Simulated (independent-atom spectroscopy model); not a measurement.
## Ion backscattering of AlInCu₂Se₄

Material: AlInCu₂Se₄, density 5.115 g/cm³ (from a DFT-relaxed cell). Simulated ion backscattering from a thin film (Rutherford cross sections with L'Ecuyer screening, mean atomic weights, no energy loss or resonances); ideal resolution, and atoms about as light as the ion give no peak.

Conditions: 2 MeV ⁷Li ions, scattering angle 165°.

```csv
energy (keV),assignment,relative intensity,kinematic factor,cross section (b/sr)
702,Al,3.3,0.3511,0.444
1293,Cu,36.1,0.6467,2.46
1409,Se,100.0,0.7045,3.41
1572,In,52.1,0.7862,7.09
```

Q: How do the shares of the listed intensity compare with the atomic fractions?

A: Se: 52.2 % of the intensity, 50.0 % of the atoms; In: 27.2 % of the intensity, 12.5 % of the atoms; Cu: 18.9 % of the intensity, 25.0 % of the atoms; Al: 1.7 % of the intensity, 12.5 % of the atoms. The Rutherford cross section grows roughly as Z².
